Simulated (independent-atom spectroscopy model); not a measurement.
## X-ray reflectivity of Ti / ZnSe / Al / MgO

Model calculation of the specular X-ray reflectivity by Parratt recursion with Névot-Croce roughness and Henke factors; no beam divergence or background; θ is the grazing angle of incidence, not 2θ. Photon energy 8047.8 eV; layers from the top.

```
layer  density (g/cm³)  thickness (nm)  roughness of its top (nm)
   Ti             4.06            9.66                       0.99
 ZnSe             4.86            2.96                        0.9
   Al             2.45            4.52                       0.23
  MgO             3.58       substrate                       0.65
```

(θ (°), log₁₀ R): (0.100, -0.03), (0.150, -0.05), (0.200, -0.07), (0.250, -0.14), (0.300, -0.66), (0.350, -0.89), (0.400, -1.53), (0.450, -3.19), (0.500, -2.16), (0.550, -1.94), (0.600, -2.10), (0.650, -2.55), (0.700, -3.59), (0.750, -3.96), (0.800, -3.26), (0.850, -3.20), (0.900, -3.36), (0.950, -3.63), (1.000, -3.97), (1.050, -4.47), (1.100, -5.88), (1.150, -4.78), (1.200, -4.25), (1.250, -4.10), (1.300, -4.17), (1.350, -4.41), (1.400, -4.74), (1.450, -4.82), (1.500, -4.70), (1.550, -4.65), (1.600, -4.74), (1.650, -4.93), (1.700, -5.17), (1.750, -5.35), (1.800, -5.42), (1.850, -5.43), (1.900, -5.46), (1.950, -5.51), (2.000, -5.58), (2.050, -5.63), (2.100, -5.67), (2.150, -5.67), (2.200, -5.66), (2.250, -5.67), (2.300, -5.70), (2.350, -5.75), (2.400, -5.80), (2.450, -5.85), (2.500, -5.91), (2.550, -5.96), (2.600, -6.02), (2.650, -6.08), (2.700, -6.14), (2.750, -6.20), (2.800, -6.25), (2.850, -6.30), (2.900, -6.34), (2.950, -6.38), (3.000, -6.42), (3.050, -6.46)

The reflectivity stays below one half from 0.3° on. Away from its ends the grid shows 4 minima deeper than 0.02 in log₁₀ R, and log₁₀ R is -6.5 at 3.05°.
